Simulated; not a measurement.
A starting guess for NbCuN2:

```xyz
4
Lattice="1.5982 0.9227 5.9278 -1.5982 0.9227 5.9278 0.0000 -1.8454 5.9278" Properties=species:S:1:pos:R:3 pbc="T T T"
Nb     0.0000     0.0000     8.8917
Cu     0.0000     0.0000     0.0000
N      0.0000     0.0000     1.8840
N      0.0000     0.0000    15.8994
```

Spin-polarised; directions of the starting spins, atom by atom: ↑ ↑ 0 0.

What pressure and largest force component does r²SCAN (plane waves, PAW) find here?

-11.3 GPa and 0.19 eV/Å.

Cell and atoms are relaxed under the start's symmetry. What changes?

The volume shrinks by 5.6 % and the energy changes by -28 meV/atom; space group R-3m. Structure at the end of this first relaxation, on a coarse k-mesh:
```xyz
4
Lattice="1.5724 0.9078 5.7828 -1.5724 0.9078 5.7828 0.0000 -1.8157 5.7828" Properties=species:S:1:pos:R:3 pbc="T T T"
Nb     0.0000     0.0000     8.6742
Cu     0.0000     0.0000     0.0000
N      0.0000     0.0000     1.8349
N      0.0000     0.0000    15.5135
```

The start of the workflow was typed in or built on a structure type; neither database checked (COD, Materials Project) lists it. Whether it is the stable phase at ambient conditions was not checked. Symmetry was held in the r²SCAN relaxation; whether a distortion lowers the energy is not shown. The workflow began spin-polarised and lost its moments.

Potentials: the later of the program's two PAW sets.
